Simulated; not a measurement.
### Question
YSi2 in space group P6/mmm (No. 191; Y on 1a, Si on 2d) is relaxed with plane-wave PAW PBEsol. What lattice parameters of the conventional cell result?

### Answer
a = 4.060 Å, c = 3.909 Å.

### Question
Is it a metal or does it have a gap at this level?

### Answer
No gap at this level.

Its axis ratio c/a = 0.96 departs by over 6 % from that of the usual cell of this phase: another minimum, or an error of the functional. The cell was relaxed with PBEsol under the symmetry of its start. At this level the phase is mechanically unstable. The run is not spin-polarised. Spin–orbit coupling is left out wherever it is not named.

Potentials: the later of the program's two PAW sets.
